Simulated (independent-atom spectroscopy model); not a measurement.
X-ray reflectivity of Ag / InP

Simulated: specular X-ray reflectivity by Parratt recursion with Névot-Croce roughness and Henke factors; no beam divergence or background; θ is the grazing angle of incidence, not 2θ. Photon energy 17479.3 eV; layers from the top.

```
layer  density (g/cm³)  thickness (nm)  roughness of its top (nm)
   Ag             9.02            21.9                       0.29
  InP             4.81       substrate                       0.45
```

(θ (°), log₁₀ R): (0.070, -0.01), (0.090, -0.01), (0.110, -0.02), (0.130, -0.02), (0.150, -0.03), (0.170, -0.05), (0.190, -0.22), (0.210, -1.32), (0.230, -0.88), (0.250, -1.47), (0.270, -1.90), (0.290, -1.51), (0.310, -1.74), (0.330, -2.50), (0.350, -2.25), (0.370, -2.03), (0.390, -2.27), (0.410, -2.94), (0.430, -2.72), (0.450, -2.46), (0.470, -2.61), (0.490, -3.16), (0.510, -3.22), (0.530, -2.86), (0.550, -2.88), (0.570, -3.27), (0.590, -3.67), (0.610, -3.28), (0.630, -3.15), (0.650, -3.38), (0.670, -3.88), (0.690, -3.74), (0.710, -3.46), (0.730, -3.52), (0.750, -3.90), (0.770, -4.16), (0.790, -3.83), (0.810, -3.73), (0.830, -3.93), (0.850, -4.35), (0.870, -4.24), (0.890, -4.00), (0.910, -4.04), (0.930, -4.36), (0.950, -4.60), (0.970, -4.34), (0.990, -4.23), (1.010, -4.39), (1.030, -4.74), (1.050, -4.71)

The reflectivity stays below one half from 0.21° on. Away from its ends the grid shows 11 minima deeper than 0.02 in log₁₀ R, and log₁₀ R is -4.7 at 1.05°.
